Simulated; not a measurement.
Question: K₃IO (anti-perovskite, space group No. 221) is relaxed with DFT-PBE with PAW potentials. What lattice parameters of the conventional cell result?

Answer: a = 5.375 Å.

Question: Is it a metal or does it have a gap at this level?

Answer: A gap of 1.04 eV, direct.

Space group Pm-3m (anti-perovskite). The workflow started from a Materials Project entry (that database holds measured and hypothetical structures alike); the Crystallography Open Database files this formula in space group No. 221, but the cells were not matched. Its standing as an ambient phase is unchecked. The PBE relaxation kept the symmetry of its start; its stability against distortions is not shown here. Scalar-relativistic: spin–orbit coupling is off unless named, which matters more the heavier the elements.

Potentials: the later of the program's two PAW sets.
